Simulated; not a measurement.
**CdPbS2: distorted cells**

These are results of DFT PBE, scalar-relativistic, plane waves, PAW, not measurements.

Plane waves to 420 eV, a k mesh through Γ of 10×10×6 on the computed 4-atom cell and Gaussian smearing (0.10 eV); no spin polarisation.

Reference cell:

```
CELL_PARAMETERS angstrom
4.09158 0.00000 0.00000
0.00000 4.09158 0.00000
0.00000 0.00000 5.79443
ATOMIC_POSITIONS crystal
Cd 0.00000 0.00000 0.00000
Pb 0.50000 0.50000 0.50000
S 0.00000 0.00000 0.50000
S 0.50000 0.50000 0.00000
```

Each variant moves atoms of this cell by the vectors given, if any (Å), and then applies a symmetric strain (tensor components, Cartesian axes). The reference cell isn't relaxed at this level. Energies are per atom at zero smearing, counted from the lowest variant. Pressure is positive in compression.

1. no strain; moves: Pb2 (0.000, 0.090, 0.000)
2. no strain; moves: S4 (0.090, 0.000, 0.000)
3. strain (xx yy zz yz xz xy, %) -3.44 -4.88 -1.16 0.20 -0.38 -0.87; moves: Cd1 (-0.013, -0.014, 0.037); Pb2 (0.010, 0.064, 0.018); S3 (-0.008, 0.023, -0.007); S4 (0.011, -0.072, -0.048)
4. strain (xx yy zz yz xz xy, %) 0.05 -0.99 0.97 -0.20 0.00 0.00; moves: Cd1 (0.000, -0.209, -0.024); Pb2 (0.000, 0.088, 0.055); S3 (0.000, 0.154, 0.054); S4 (0.000, -0.033, -0.086)
5. strain (xx yy zz yz xz xy, %) -1.93 -1.93 4.07 0.55 0.55 1.07; moves: Cd1 (0.009, -0.009, 0.000); Pb2 (-0.012, 0.012, 0.000); S3 (0.030, -0.030, 0.000); S4 (-0.026, 0.026, 0.000)
6. strain (xx yy zz yz xz xy, %) 0.24 0.11 -0.25 -0.08 0.01 -0.50; moves: Cd1 (0.036, -0.003, 0.011); Pb2 (-0.014, -0.003, -0.008); S3 (-0.004, -0.024, -0.004); S4 (-0.019, 0.030, 0.001)

| variant | ΔE (meV/atom) | P (GPa) | largest force (eV/Å) | space group |
| --- | --- | --- | --- | --- |
| 1 | 1.6 | -0.38 | 0.19 | Pmm2 |
| 2 | 0.0 | -0.40 | 0.05 | Pmm2 |
| 3 | 48.7 | 6.56 | 0.26 | P1 |
| 4 | 13.1 | 0.12 | 0.38 | Pm |
| 5 | 19.0 | 0.11 | 0.20 | C2 |
| 6 | 0.1 | -0.47 | 0.06 | P1 |

Spin–orbit coupling is left out, which can shift energies with elements as heavy as these.

Time and hardware: 6 timed runs behind this (PBE single point; inputs of 4 atoms) took 26 to 69 s of wall time each (median 34 s), on one thread (processor not recorded). The program was a development build.
